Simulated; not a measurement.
K3Sb in space group Fm-3m (No. 225; K on 4b, K on 8c, Sb on 4a) under volume change, the unnamed program at the r²SCAN level (PAW), scaled uniformly.

```
V (Å³/atom)  E − E(relaxed) (meV/atom)  P (GPa)  gap on the k-mesh (eV)
-----------  -------------------------  -------  ----------------------
34.352                            16.9     1.74                    1.75
35.484                               ?        ?                       ?
36.617                               ?        ?                       ?
37.749                             0.0     0.00                    1.34
38.882                             1.5    -0.42                    1.22
40.014                             5.7    -0.77                    1.11
41.147                            12.3    -1.08                    1.01
```

**Question.** Some entries are withheld; supply them.

**Answer.** 
- 35.484, E − E(relaxed) (meV/atom): 7.1
- 35.484, P (GPa): 1.06
- 35.484, gap on the k-mesh (eV): 1.61
- 36.617, E − E(relaxed) (meV/atom): 1.7
- 36.617, P (GPa): 0.49
- 36.617, gap on the k-mesh (eV): 1.47

**Question.** What does a third-order Birch–Murnaghan fit give for V₀, B₀ and B′?

**Answer.** V₀ = 37.75 Å³/atom, B₀ = 15.0 GPa, B′ = 4.3.

**Question.** How does the gap respond to pressure near equilibrium?

**Answer.** dE_g/d ln V ≈ -4.1 eV, so dE_g/dP = −(dE_g/d ln V)/B₀ ≈ 270 meV/GPa (for the gap sampled on this mesh).

The first step of the workflow began from a Materials Project structure, measured or hypothetical; the Crystallography Open Database files this formula in space group No. 225, but the cells were not matched. Whether it is the stable phase at ambient conditions was not checked. The cell was relaxed with r²SCAN under the symmetry of its start; whether a distortion lowers the energy is not shown. Scalar-relativistic: spin–orbit coupling is off unless named, which matters more the heavier the elements.

Potentials: the later of the program's two PAW sets.
